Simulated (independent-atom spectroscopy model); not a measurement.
**Electron backscattering and penetration of Sc₂Nb₃Si₃**

Material: Sc₂Nb₃Si₃, density 5.374 g/cm³ (from a DFT-relaxed cell). Monte Carlo simulation with 6000 electron tracks, free-atom Dirac elastic cross sections and the Joy-Luo stopping power; no straggling, secondaries or channelling.

Beam tilt 45° from the normal.

| beam (keV) | backscatter coefficient | mean exit energy / beam energy | depth holding 99 % of tracks (nm) | median deposition depth (nm) | radius holding 90 % of exits (nm) |
| --- | --- | --- | --- | --- | --- |
| 2 | 0.39 | 0.70 | 43 | 11 | 25 |
| 25 | 0.42 | 0.75 | 2300 | 670 | 1400 |
| 50 | 0.42 | 0.74 | 7500 | 2100 | 4700 |

Run: 2.7 s of CPU time on 1 thread of Intel(R) Xeon(R) Processor @ 2.60GHz (shared host), peak memory 0.87 GiB.
